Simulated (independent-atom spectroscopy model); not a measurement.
# X-ray reflectivity of GaP / Si

Calculated: specular X-ray reflectivity by Parratt recursion with Névot-Croce roughness and Henke factors; no beam divergence or background; θ is the grazing angle of incidence, not 2θ. Photon energy 10000 eV; layers from the top.

| layer | density (g/cm³) | thickness (nm) | roughness of its top (nm) |
| --- | --- | --- | --- |
| GaP | 3.73 | 3.22 | 0.28 |
| Si | 2.33 | substrate | 0.98 |

| θ (°) | log₁₀ R |
| --- | --- |
| 0.1 | -0.01 |
| 0.15 | -0.02 |
| 0.2 | -0.73 |
| 0.25 | -1.29 |
| 0.3 | -1.63 |
| 0.35 | -1.89 |
| 0.4 | -2.12 |
| 0.45 | -2.32 |
| 0.5 | -2.52 |
| 0.55 | -2.70 |
| 0.6 | -2.87 |
| 0.65 | -3.05 |
| 0.7 | -3.21 |
| 0.75 | -3.38 |
| 0.8 | -3.53 |
| 0.85 | -3.68 |
| 0.9 | -3.82 |
| 0.95 | -3.94 |
| 1 | -4.05 |
| 1.05 | -4.16 |
| 1.1 | -4.25 |
| 1.15 | -4.33 |
| 1.2 | -4.41 |
| 1.25 | -4.48 |
| 1.3 | -4.56 |
| 1.35 | -4.63 |
| 1.4 | -4.70 |
| 1.45 | -4.78 |
| 1.5 | -4.85 |
| 1.55 | -4.92 |
| 1.6 | -5.00 |
| 1.65 | -5.07 |
| 1.7 | -5.14 |
| 1.75 | -5.21 |
| 1.8 | -5.28 |
| 1.85 | -5.35 |
| 1.9 | -5.41 |
| 1.95 | -5.48 |
| 2 | -5.55 |
| 2.05 | -5.61 |

The reflectivity stays below one half from 0.2° on. Away from its ends the grid shows no minima deeper than 0.02 in log₁₀ R, and log₁₀ R is -5.6 at 2.05°.
